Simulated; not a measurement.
Cs (bcc (W type)), relaxed with PBE (plane waves, PAW): a = b = c = 6.1629 Å, α = β = γ = 90.00°.

Problem. The same phase is relaxed and computed with LDA in the same code. What is the cell now?

Solution. a = b = c = 5.759 Å, α = β = γ = 90.00°.

Relaxed far from the usual cell of the phase: Cs, bcc (W type) with LDA. All cells were relaxed under the symmetry of their starts (and spin orders); stability against distortions was not tested throughout. Spin–orbit coupling is left out wherever it is not named.

Potentials: the earlier of the program's two PAW sets. The files were generated under PBE; for other functionals the program regenerates the frozen cores, and for LDA and PBEsol the local potential too.

The program is a plane-wave DFT code.
